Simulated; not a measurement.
Question: BeS (NiAs type, space group No. 194) is relaxed with plane-wave PAW PBEsol. What lattice parameters of the conventional cell result?

Answer: a = 3.271 Å, c = 5.207 Å.

Question: Is it a metal or does it have a gap at this level?

Answer: A gap of 1.39 eV, indirect.

Space group P6_3/mmc (NiAs type). The start of the workflow was typed in or built on a structure type; neither database checked (COD, Materials Project) lists it. COD files the formula under space group No. 216, so this cell is another polymorph or a model. Whether it is the stable phase at ambient conditions was not checked. The PBEsol relaxation kept the symmetry of its start. At this level the phase is dynamically unstable (imaginary phonons).

Potentials: the earlier of the program's two PAW sets. The files were generated under PBE; for other functionals the program regenerates the frozen cores, and for LDA and PBEsol the local potential too.
